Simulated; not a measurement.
Gd2SO2:
```
CELL_PARAMETERS angstrom
      3.85339     0.00000     0.00000
     -1.92670     3.33714     0.00000
      0.00000     0.00000     6.67091
ATOMIC_POSITIONS crystal
  Gd 0.33333 0.66667 0.28164
  Gd 0.66667 0.33333 0.71836
  O  0.33333 0.66667 0.62879
  O  0.66667 0.33333 0.37121
  S  0.00000 0.00000 0.00000
```
Starting moments (μB, in the order of the atoms Gd Gd O O S): 7.0 7.0 0.0 0.0 0.0.

Relaxed with r²SCAN. Special points in fractions of this cell's reciprocal vectors: Γ (0.000, 0.000, 0.000); M (0.500, 0.000, 0.000); K (0.333, 0.333, 0.000); A (0.000, 0.000, 0.500); L (0.500, 0.000, 0.500); H (0.333, 0.333, 0.500).

Task: List the band energies nearest the valence-band maximum at these points for r²SCAN in a plane-wave PAW code.

Result: In eV from the valence-band maximum; about four levels below and three above (degenerate sets whole), none deeper than 8.9 eV; points with the same levels are listed once.

```
k                            below                above
---  -----------------------------  -------------------
Γ ↑        -2.41 -0.34 -0.10 -0.10       3.51 4.41 4.41
M ↑        -1.58 -1.45 -1.00 -0.96       3.55 5.50 5.80
K ↑        -1.99 -1.57 -1.57 -1.30  3.03 5.39 6.32 6.32
A ↑          -1.45 -1.44 0.00 0.00       4.04 4.89 4.89
L ↑        -1.52 -1.46 -1.07 -0.93       4.43 4.44 5.42
H ↑  -1.87 -1.87 -1.31 -1.09 -1.09  3.74 4.28 5.75 5.75
Γ ↓  -3.07 -3.07 -0.62 -0.35 -0.35  2.97 3.83 3.83 3.83
M ↓        -1.92 -1.77 -1.26 -1.02       3.27 3.65 3.84
K ↓        -1.90 -1.83 -1.83 -1.41  3.27 3.76 3.83 3.83
A ↓        -1.83 -1.80 -0.28 -0.28  3.40 3.58 3.82 3.82
L ↓        -1.78 -1.72 -1.11 -1.10       3.49 3.59 3.82
H ↓        -1.91 -1.43 -1.22 -1.22       3.48 3.81 3.81
```

Space group P-3m1. The workflow started from an entry of the Crystallography Open Database (COD, 293 K). Its standing as an ambient phase is unchecked. The r²SCAN relaxation kept the symmetry of its start; its stability against distortions is not shown here. Magnetic state: ferromagnetic, which is not the lowest state found: at this geometry, an antiferromagnetic order of the two Gd atoms came out slightly lower in energy, with a wider gap (3.32 eV against 2.97 eV). Caveat: open 4f shells can settle in a state that is not the lowest. Other orbital occupations within this spin state were not tried. No Hubbard U is applied. Spin–orbit coupling is left out wherever it is not named.

Potentials: the later of the program's two PAW sets.
